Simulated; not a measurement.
## Computed properties of CuNi3N

CuNi$_{3}$N:
```
CuNi3N
1.0
    3.68434     0.00000     0.00000
    0.00000     3.68434     0.00000
    0.00000     0.00000     3.68434
Cu Ni N
1 3 1
Cartesian
  0.00000   0.00000   0.00000
  0.00000   1.84217   1.84217
  1.84217   0.00000   1.84217
  1.84217   1.84217   0.00000
  1.84217   1.84217   1.84217
```
The run is spin-polarised; directions of the spins, atom by atom: 0 0 0 0 0.

Space group Pm-3m (No. 221), anti-perovskite; conventional cell a = b = c = 3.684 Å, α = β = γ = 90.00°.

Method: PBEsol (plane waves, PAW). The cell and atoms are relaxed at this level. Other levels are named where they apply.

Cell and energy:

- Volume per atom = 10.00 Å³
- Density = 8.42 g/cm³
- Formation energy from the elements (no fitted shifts) = -0.062 eV/atom

Electronic structure:

- Electronic character = metallic (no gap)
- Density of states at the Fermi level = 1.0 states/eV per atom (mean over ±0.08 eV)

Magnetism:

- Magnetic order = ferromagnetic
- Net moment = 0.10 μB per atom

Mechanics:

* **Bulk modulus (Birch–Murnaghan fit)**: 229 GPa
* **Pressure derivative B′**: 4.8
* **Elastic constants (relaxed ions, GPa)**: C11 = 403, C12 = 144, C44 = 50.4
* **Mechanical stability**: stable (all eigenvalues of C positive)
* **Hill bulk and shear moduli**: 230 and 74.4 GPa
* **Young's modulus**: 201 GPa
* **Poisson's ratio**: 0.35
* **Debye temperature from the elastic constants**: 462 K

The first step of the workflow began from a Materials Project structure, measured or hypothetical; the Crystallography Open Database copy checked does not list it. Whether it is the stable phase at ambient conditions was not checked. The cell was relaxed with PBEsol under the symmetry of its start; its stability against distortions is not shown here. Spin order of the final state: ferromagnetic, the only order run, not a proven ground state. No Hubbard U is applied. As this level gives no gap, shear constants depend on the k-mesh and smearing (Fermi–Dirac, 0.1 eV here). The references are the lowest solids computed at this level, not always the standard phases (solids in place of the gases).

Potentials: the later of the program's two PAW sets.
